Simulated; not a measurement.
An unnamed-code run. Input:

Unnamed-code input:
```yaml
crystal:
  lattice:
    - [3.6098256353, 0.0, 0.0]
    - [-1.8049128176, 3.1262007034, 0.0]
    - [0.0, 0.0, 6.5539956471]
  atoms:
    - { symbol: Ti, position: [0.3333333333, 0.6666666667, 0.033582098] }
    - { symbol: Te, position: [0.0, 0.0, 0.7489687762] }
    - { symbol: S, position: [0.6666666667, 0.3333333333, 0.2174491259] }
kpoints:
  mp_grid: { grid: [13, 13, 6] }
  band_path:
    path:
      - [[0.0, 0.0, 0.0], [0.5, 0.0, 0.0], [0.3333333333, 0.3333333333, 0.0], [0.0, 0.0, 0.0], [0.0, 0.0, 0.5], [0.5, 0.0, 0.5], [0.3333333333, 0.3333333333, 0.5], [0.0, 0.0, 0.5]]  # Γ-M-K-Γ-A-L-H-A
      - [[0.5, 0.0, 0.5], [0.5, 0.0, 0.0]]  # L-M
      - [[0.3333333333, 0.3333333333, 0.5], [0.3333333333, 0.3333333333, 0.0]]  # H-K
    npoints: 12
hamiltonian:
  xc: r2scan
  pseudopotentials: { kind: paw }
scf:
  n_extra_bands: 8
  convergence: { dr2_threshold: 0.0000000001 }
  occupations: { method: gaussian, width: 0.05 }
checkpoint: { write: metal.run }
output:
  forces: true
  stress: true
  eigenvalues: true
  cutoff_correction: 700 eV
  dos:
    e_range: [-15.0, 12.0]
    de: 0.05
    nscf_kmesh: { grid: [20, 20, 10] }
    projected: { site_lists: { cell: [S, Te, Ti] } }
```

Output (shortened):

```
Pseudopotentials: kind: paw
Pseudopotential: Ti, paw, valence charge 12
Pseudopotential: Te, paw, valence charge 16
Pseudopotential: S, paw, valence charge 6
Functional definition: r2SCAN
Crystal: 3 atoms, lattice volume = 73.962 Å³
Basis set: ecut = 500 eV, 1907 PW (Γ), exchange–correlation on 108×108×192 points (64 copies of the dense FFT grid, shifted against one another)
Bands: 25, of which v1, the nominal top of the filled ones, is band 17 counted from 1 (16 counted from 0)
Symmetry: 6 space group operations
Space group: P3m1 (ITA 156), of the structure as read, at distance tolerance 4.2e-5 Å
k-points: 112 of 1014 (time reversal used)
PAW frozen core: Ti, regenerated for the run's functional
PAW frozen core: Te, regenerated for the run's functional
PAW frozen core: S, regenerated for the run's functional
Initial wavefunctions: pseudopotential atomic-orbital guess
Eigensolver: davidson
Functional: x = r2scan, c = r2scan; τ floored in thin density (d = 2e-4 eV/Å³)
SCF iter   1: F=—  HF=-10408.561742 eV  |F-HF|=—  |Δ(HF+E_count)|=         —  Δρ=1.78e-2  dr2=4.68e-1  dr2_τ=2.73e-2  ethr=1.77e-3  ⟨swp⟩=6.0  Hψ=14170  notcnv=0  defer=30
all-band conjugate gradients solve this SCF's bands
preconditioner: auto → LDOS
SCF iter   2: F=—  HF=-10409.090364 eV  |F-HF|=—  |Δ(HF+E_count)|=   5.29e-1  Δρ=5.23e-2  dr2=5.08e0  dr2_τ=1.17e-1  ethr=1.38e-3  ⟨swp⟩=3.7  Hψ=6342  notcnv=0  defer=328  recentre
SCF iter   3: F=—  HF=-10408.572179 eV  |F-HF|=—  |Δ(HF+E_count)|=   5.18e-1  Δρ=6.42e-3  dr2=6.93e-2  dr2_τ=3.50e-4  ethr=1.38e-3  ⟨swp⟩=3.3  Hψ=4892  notcnv=0  defer=330
SCF iter   4: F=—  HF=-10408.566246 eV  |F-HF|=—  |Δ(HF+E_count)|=   5.93e-3  Δρ=8.47e-4  dr2=3.25e-4  dr2_τ=3.03e-5  ethr=2.04e-4  ⟨swp⟩=2.0  Hψ=4169  notcnv=0  defer=330
SCF iter   5: F=—  HF=-10408.566427 eV  |F-HF|=—  |Δ(HF+E_count)|=   1.81e-4  Δρ=4.21e-4  dr2=2.12e-4  dr2_τ=5.43e-6  ethr=9.56e-7  ⟨swp⟩=2.7  Hψ=4611  notcnv=0  defer=330
SCF iter   6: F=—  HF=-10408.566399 eV  |F-HF|=—  |Δ(HF+E_count)|=   2.79e-5  Δρ=7.74e-5  dr2=3.11e-6  dr2_τ=1.96e-7  ethr=6.22e-7  ⟨swp⟩=2.5  Hψ=3091  notcnv=0  defer=330
SCF iter   7: F=—  HF=-10408.566398 eV  |F-HF|=—  |Δ(HF+E_count)|=   9.22e-7  Δρ=2.10e-5  dr2=4.22e-7  dr2_τ=1.95e-8  ethr=9.14e-9  ⟨swp⟩=2.3  Hψ=3826  notcnv=0  defer=330
SCF iter   8: F=—  HF=-10408.566398 eV  |F-HF|=—  |Δ(HF+E_count)|=   7.75e-8  Δρ=7.76e-6  dr2=5.17e-8  dr2_τ=1.97e-9  ethr=1.24e-9  ⟨swp⟩=1.1  Hψ=2482  notcnv=0  defer=330
SCF iter  10: F=-10408.566398 eV  HF=-10408.566398 eV  |F-HF|=3.82e-11  |Δ(HF+E_count)|=  6.28e-10  Δρ=2.46e-7  dr2=3.71e-11  dr2_τ=1.81e-12  ethr=1.00e-12  ⟨swp⟩=9.4  Hψ=14576  notcnv=0
SCF 1 converged in 10 iterations: F = -10408.566398 eV  dr2 = 3.71e-11
NSCF: frozen V_eff on 111 k-points
NSCF: frozen V_eff on 396 k-points
SCF converged after 10 iterations
Free energy (F): -10408.566398 eV
Harris-Foulkes:  -10408.566398 eV  (|F-HF|=3.82e-11)
Internal energy: -10408.565569 eV  (E = F + TS)
E sigma→0 (E₀):  -10408.565984 eV
Entropy (-TS):   -0.000829 eV (-0.276 meV/atom)
Estimated correction to a cutoff of 700 eV: -0.003672 eV
Fermi energy:    8.577952 eV
--- Per-component energies (eV) ---
  E_band       = -507.705009
  E_kinetic    = 559.127660
  E_local      = -2982.659815  (includes V_loc(G=0)·N_el)
  E_nonlocal   = -275.487543
  E_hartree    = 1543.241357
  E_xc         = -300.623155
  E_vxc        = -339.883602  (∫ρ·V_xc dr)
  E_paw        = -6352.119665  (= ΣΔE_a)
  E_vpaw       = -575.656188  (= ΣTr[D̂ρ^β])
  E_aug_tail   = 0.000057  (compensation charges beyond the density's cutoff)
  E_vtau       = 20.371695  (kinetic-family band-sum trace: ∫τ·v_τ [+ j·A + Jᵃ·Aᵃ] dr)
  E_ewald      = -2599.966095
  E_core_change = -0.078368  (= ΣΔE_core)
  E_smearing   = -0.000829  (= −TS)
  E_closure    = 0.000000  (closes the sum)
  Σ components = -10408.566398   (vs F -10408.566398, Δ=0.00e0)
  [band-id]    e_kinetic+e_local+e_nonlocal+2·e_hartree+e_vxc+e_vpaw+e_augmentation_tail+e_vtau = -507.705023   (vs E_band -507.705009, Δ=-1.46e-5)
--- Forces (eV/Å), atoms counted from 1 ---
  atom   1  Ti     0.00000000     0.00000000    -0.00125615
  atom   2  Te     0.00000000     0.00000000     0.00020376
  atom   3  S      0.00000000     0.00000000     0.00103340
  max |Σ_I F_I| component: 1.90e-5 eV/Å
--- Stress (GPa, compression-positive) ---
        0.001106       0.000000       0.000000
        0.000000       0.001106       0.000000
        0.000000       0.000000       0.006998
  P = ⅓ Tr σ = 0.0031 GPa (0.031 kbar)
  The stress holds the Pulay correction. Without it, at fixed plane waves, as pw.x and ABINIT print it: P = -0.0307 GPa
  The stress includes an estimate of the error left by incomplete SCF convergence (largest component 0.0000 GPa).
--- Band table (eV; the first three rows and the last of 112) ---
  k-point 0: bands = ["-51.7965", "-29.0104", "-29.0104", "-28.9455", "-28.9455", "-28.9224", "-26.9714", "-26.9714", "-26.9394", "-5.8210", "-3.8017", "3.0060", "5.0178", "5.0178", "7.2483", "8.7186", "8.7186", "9.3144", "9.3144", "9.6584", "11.9089", "11.9089", "13.5206", "15.4811", "17.2706"]
  k-point 1: bands = ["-51.7965", "-29.0104", "-29.0104", "-28.9455", "-28.9455", "-28.9224", "-26.9714", "-26.9714", "-26.9393", "-5.8013", "-3.8482", "3.1924", "5.0202", "5.0202", "6.8927", "8.7163", "8.7163", "9.2940", "9.2940", "9.7267", "11.9472", "11.9472", "13.7091", "15.6978", "17.2619"]
  k-point 2: bands = ["-51.7965", "-29.0104", "-29.0104", "-28.9455", "-28.9455", "-28.9224", "-26.9714", "-26.9714", "-26.9393", "-5.7598", "-3.9421", "3.6630", "5.0250", "5.0250", "6.1485", "8.7114", "8.7114", "9.2547", "9.2547", "9.8180", "12.0236", "12.0236", "14.0467", "16.2249", "17.2407"]
  k-point 111: bands = ["-51.7901", "-29.0035", "-28.9982", "-28.9529", "-28.9509", "-28.9132", "-27.0305", "-27.0178", "-26.9138", "-4.8225", "-2.1803", "3.5649", "3.8338", "4.2035", "5.0335", "5.9579", "6.1227", "9.2938", "9.4509", "9.6447", "10.8304", "11.9659", "14.7945", "15.1731", "15.5305"]
  band table: 25 of 25 bands, residual norms ≤ 1.0e-3 eV
```

Cost: very roughly 2 core-minutes on shared cores.

The workflow started from a Materials Project entry (that database holds measured and hypothetical structures alike); the Crystallography Open Database copy checked does not list it. Its standing as an ambient phase is unchecked. Symmetry was held in the r²SCAN relaxation; whether a distortion lowers the energy is not shown. The run is not spin-polarised. A crystal of weakly bound layers computed without a dispersion correction: the cell and the soft elastic constants depend strongly on that. Spin–orbit coupling is left out wherever it is not named.

Potentials: the later of the program's two PAW sets.

The unnamed code is a plane-wave DFT program.
